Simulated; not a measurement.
According to r²SCAN (plane waves, PAW), ScMo3C in the anti-perovskite structure (Pm-3m) relaxes to a = 4.217 Å. Sc has 12 nearest neighbours from 2.98 Å (cuboctahedral); C has 6 nearest neighbours from 2.11 Å (octahedral). Against the elements it lies at 0.064 eV/atom, with no fitted shifts.

Electronic character: metallic (no gap). Gap from r²SCAN with spin–orbit coupling: none (metallic).

An equation-of-state fit gives a bulk modulus of 222 GPa. The relaxed-ion elastic constants in GPa are C11 = 346, C12 = 158, C44 = 32.2. The elastic constants imply a Debye temperature near 350 K. Bader charges are Sc +1.47, Mo +0.11, C -1.79 e.

The start of the workflow was typed in or built on a structure type; neither database checked (COD, Materials Project) lists it. Its standing as an ambient phase is unchecked. The cell was relaxed with r²SCAN under the symmetry of its start; whether a distortion lowers the energy is not shown. The run is not spin-polarised. As this level gives no gap, shear constants depend on the k-mesh and smearing (Fermi–Dirac, 0.1 eV here). The references are the lowest solids computed at this level, not always the standard phases. Scalar-relativistic: spin–orbit coupling is off unless named, which matters more the heavier the elements.

Potentials: the earlier of the program's two PAW sets. The files were generated under PBE; for other functionals the program regenerates the frozen cores, and for LDA and PBEsol the local potential too.
